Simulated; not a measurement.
NaYS2:
Space group R-3m, hexagonal axes (No. 166); a = b = 3.9358 Å, c = 19.7557 Å, α = β = 90.00°, γ = 120.00°

| atom | site | symmetry | x | y | z |
|---|---|---|---|---|---|
| Na | 3a | -3m | 0.0000 | 0.0000 | 0.0000 |
| Y | 3b | -3m | 0.0000 | 0.0000 | 0.5000 |
| S | 6c | 3m | 0.0000 | 0.0000 | 0.2426 |
(The calculation used a cell of 4 atoms; values per cell refer to that cell.)

Relaxed at zero pressure with the unnamed program at the PBEsol level (PAW).

Q: The volume is lowered by 6 % and shape and atoms relax at that volume. What pressure results, and how do the axes share the change?

A: 3.4 GPa; a -1.5 %, b -1.5 %, c -3.1 %; the energy rises by 13 meV/atom.

Q: The gap sampled on the k-mesh is 2.14 eV before. And after?

A: 2.00 eV.

Q: Give the new structure.

A: 
Space group R-3m, hexagonal axes (No. 166); a = b = 3.8761 Å, c = 19.1463 Å, α = β = 90.00°, γ = 120.00°

| atom | site | symmetry | x | y | z |
|---|---|---|---|---|---|
| Na | 3a | -3m | 0.0000 | 0.0000 | 0.0000 |
| Y | 3b | -3m | 0.0000 | 0.0000 | 0.5000 |
| S | 6c | 3m | 0.0000 | 0.0000 | 0.2449 |

The phase is kept; no other phase was compared at this pressure.

The first step of the workflow began from a Materials Project structure, measured or hypothetical; the Crystallography Open Database files this formula in space group No. 166, but the cells were not matched. Whether it is the stable phase at ambient conditions was not checked. Symmetry was held in the PBEsol relaxation; its stability against distortions is not shown here. The run is not spin-polarised. Spin–orbit coupling is left out wherever it is not named.

Potentials: the later of the program's two PAW sets.
